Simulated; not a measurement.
## CsPbBr₃, one structure, two calculations

Cell: a computed structure from the Materials Project (it need not be an observed phase), taken as it stands.

Space group Pnma (No. 62); a = 8.4538, b = 11.8789, c = 8.1011 Å.

| site | Wyckoff | site symmetry | x | y | z |
| --- | --- | --- | --- | --- | --- |
| Cs | 4c | .m. | 0.4398 | 0.2500 | 0.5195 |
| Pb | 4b | -1 | 0.0000 | 0.5000 | 0.5000 |
| Br9 | 4c | .m. | 0.9937 | 0.7500 | 0.5597 |
| Br11 | 8d | 1 | 0.2010 | 0.0317 | 0.8028 |

One atom of each set is listed.

First run. The numbers come from a DFT calculation (PBE, plane waves and PAW, scalar-relativistic, 420 eV cutoff, Γ-centred 4×3×4 k-points, Fermi–Dirac smearing 0.02 eV).

| site | V_zz (10²¹ V/m²) | η |
| --- | --- | --- |
| Cs | 2.26 | 0.36 |
| Pb | -1.48 | 0.94 |
| Br9 | 21.3 | 0.12 |
| Br11 | 20.2 | 0.01 |

Second run. The same atoms and settings, except that the functional is r2SCAN and the cutoff is 500 eV.

Q: Given the first result, estimate the second.

A: 

```
site   V_zz     η  change of V_zz
  Cs   2.47  0.38           +0.21
  Pb  -1.41  0.94           +0.07
 Br9  19.74  0.12           -1.52
Br11  18.80  0.01           -1.44
```

The largest change of V_zz is on Br9, from 21.3 to 19.74. In per cent, |V_zz| changes by +9 on Cs, -5 on Pb, -7 on Br (all sites that start above 0.5).

Spin–orbit coupling is left out, which by the program's warning shifts gradients at and beside heavy atoms such as Pb by some per cent, and by up to a factor of two.

Run times: of two timed runs behind this (inputs of 20 atoms), the shorter needed 1.7 min of wall time and the longer 3 min, on one thread of Intel Xeon Platinum 8488C (Sapphire Rapids). Launch command: `dft run input.yaml --threads 1 --pin off --max-ram 2560MiB --backend cpu --events-out ev --progress --plain --runs-dir out`. The hosts were shared with other jobs. The program was a development build.
